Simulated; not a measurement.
## PaTe2 (fluorite structure)

The computed numbers are results of PBE+U (U_eff = 3 eV on Pa 5f), scalar-relativistic (collinear spin) in a plane-wave PAW code at 420 eV, 8×8×8 k-mesh, Gaussian smearing of 0.05 eV; PAW files: the program's generated set soft_2.

```
Pa Te
1.0
     0.00000    3.75221    3.75221
     3.75221    0.00000    3.75221
     3.75221    3.75221    0.00000
Pa Te
1 2
Cartesian
  0.0000 0.0000 0.0000
  1.8761 1.8761 1.8761
  5.6283 5.6283 5.6283
```

The start was a prototype's sites filled with these elements, not a measured cell.

Magnetic state: ferromagnetic, site spin moments Pa 1.02 μB.

Path: Γ–X–U | K–Γ–L–W–X, with Γ = (0.000, 0.000, 0.000), X = (0.500, 0.000, 0.500), U = (0.625, 0.250, 0.625), K = (0.375, 0.375, 0.750), L = (0.500, 0.500, 0.500), W = (0.500, 0.250, 0.750) in reciprocal vectors of the calculation's cell.

Levels between -4 and 4 eV from the Fermi level at the path's named points:
```tsv
point	spin	below E_F (eV)	above E_F (eV)
Γ	up	-2.58 -0.90 -0.86	0.15 0.29 0.32 0.78 1.21 1.40 1.48 1.79 1.90 3.00
Γ	down	-0.84 -0.83 -0.76	0.54 0.60 1.48 1.66 1.72 1.74 2.12 2.16 2.75 3.10
X	up	-3.46 -3.41 -2.03 -1.56 -1.55 -0.73	0.03 1.04 1.17 1.21 1.28 1.40 1.50 1.98 2.48 3.60 3.64
X	down	-3.40 -3.40 -1.54 -1.47 -0.47	0.21 1.43 1.53 1.59 1.67 1.74 1.79 2.26 2.37 2.62 3.67 3.76
U and K	up	-3.72 -3.26 -2.24 -2.05 -1.42 -0.91	0.76 1.03 1.11 1.25 1.36 1.38 1.59 1.60 2.56 3.24 3.84
U and K	down	-3.70 -3.24 -2.15 -1.37 -0.71	0.88 1.47 1.53 1.55 1.64 1.71 1.93 2.05 2.26 2.78 3.44 3.91
L	up	-3.59 -3.59 -3.12 -2.74 -2.14 -2.13 -1.90	0.79 0.85 0.86 1.23 1.26 1.43 1.46 1.53 2.34
L	down	-3.57 -3.54 -3.08 -2.51 -2.10 -2.10	0.94 1.05 1.33 1.57 1.61 1.75 1.86 1.86 2.32 2.64
W	up	-2.69 -2.56 -1.97 -1.47 -0.84	0.85 0.99 1.14 1.28 1.33 1.44 1.65 1.76 2.70 2.71
W	down	-2.55 -2.55 -1.39 -0.62	1.18 1.38 1.54 1.57 1.67 1.71 1.80 2.18 2.38 2.84 2.84
```

(1) By these bands, is it a metal or an insulator, and if it has a gap, where are the band edges on this path?

Answer:

(1) A metal: bands cross the Fermi level.

Formal charges Pa⁴⁺, Te²⁻ leave Pa⁴⁺ with an open 5f¹ shell. The run still finds no gap: within 0.1 eV of the Fermi level the projected states are 53 % Pa 6d, 20 % Te 5p, 20 % Pa 7s.

Open d and f shells can converge to several self-consistent states; this is the one that the run reached. These numbers lack spin–orbit coupling. The order of the orbitals lowers the symmetry, along an axis that is one of several equivalent ones. Site moments are of spin, integrated over atomic spheres. A U this large suits insulating oxides and halides; in metallic or weakly ionic compounds it tends to overlocalise the f shell and to swell the cell, often by several per cent. Moments, order and f weight that it makes in a metal aren't predictions. Only parallel moments were tried, so the real magnetic order may be another.

A run of the calculation behind this (3 atoms in its input, 2 SCF iterations) took 2.1 min (wall time) on 2 threads of Arm Neoverse V2. Command: `dft run input.yaml --threads 2 --pin off --max-ram 3072MiB --backend cpu --events-out ev --progress --plain --runs-dir out`. The host was shared, so the time is rough. The program was a development build.
